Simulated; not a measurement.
# Computed scan of one atom of the cell: Bi2Te3 (Bi2Te3 type, space group R-3m)

Bi2Te3 (Bi2Te3 type, space group R-3m)

```xyz
5
Lattice="2.1578 1.2458 9.8741 -2.1578 1.2458 9.8741 0.0000 -2.4916 9.8741" Properties=species:S:1:pos:R:3 pbc="T T T"
Bi     0.0000     0.0000    11.8703
Bi     0.0000     0.0000    17.7519
Te     0.0000     0.0000     0.0000
Te     0.0000     0.0000     6.1438
Te     0.0000     0.0000    23.4784
```

Scan: atom 1 (Bi, nearest neighbour Te at 3.036 Å; its periodic images, 4.32 Å or more away, move with it) is displaced along Cartesian z, direction (0.000, 0.000, 1.000) in Cartesian axes, by s. The other atoms stay.

Method: PBEsol-D3(BJ) (plane waves to 420 eV, PAW, scalar-relativistic). k mesh 7×7×7 (Γ-centred), Fermi-Dirac smearing 0.05 eV. E stands for the smeared free energy. Stress and pressure are positive under compression. F∥ is the force on the atom along that direction. Bi2Te3 was relaxed with its symmetry unable to fall. Spin-orbit coupling is left out, though Bi and Te are heavy. The PAW data are the program's earlier set. The zero of ΔE is the undisplaced structure.

```
s (Å)   ΔE (eV/cell)  F∥ (eV/Å)  P (GPa)
------  ------------  ---------  -------
-0.300         0.329      2.142     0.04
-0.240         0.213      1.743    -0.10
-0.180         0.120      1.326    -0.17
-0.120         0.054      0.893    -0.18
-0.060         0.013      0.449    -0.12
0.000          0.000     -0.003     0.01
0.060          0.014     -0.459     0.19
0.120          0.055     -0.917     0.44
0.180          0.124     -1.374     0.74
0.240          0.220     -1.824     1.11
0.300          0.343     -2.263     1.52
```

Read from the data:

- Energy at s = 0.300 Å: 343 meV/cell
- Force along the line at s = -0.300 Å: 2.14 eV/Å
- Symmetry of the curve: not even: the positive side lies higher at ±0.300 Å
- Shape of the curve: a single well with its minimum at or next to zero displacement
- Force constant k = d²E/ds² at s = 0 (finite differences): 7.58 eV/Å²
- Harmonic estimate at the end of the scan: ½ks² = 341 meV/cell against the computed 343 meV/cell, so the well is close to harmonic there

The 11 points together took about 4 core-minutes (a rough figure).

(A displaced cell: forces are minus the slopes of the energy, force constants its curvatures, and phonons follow from these.)
